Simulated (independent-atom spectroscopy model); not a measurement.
## Electron backscattering and penetration of YHg

Material: YHg, density 9.631 g/cm³ (from a cell in the Crystallography Open Database). Monte Carlo simulation with 6000 electron tracks, free-atom Dirac elastic cross sections and the Joy-Luo stopping power; no straggling, secondaries or channelling.

Beam tilt 0° from the normal.

```
beam (keV)  backscatter coefficient  mean exit energy / beam energy  depth holding 99 % of tracks (nm)  median deposition depth (nm)  radius holding 90 % of exits (nm)
        10                     0.44                            0.75                                350                           100                                170
        15                     0.44                            0.76                                640                           190                                330
        50                     0.47                            0.77                               4500                          1300                               2300
```

Run: 2.3 s of CPU time on 1 thread of Intel(R) Xeon(R) Processor @ 2.60GHz (shared host), peak memory 0.87 GiB.
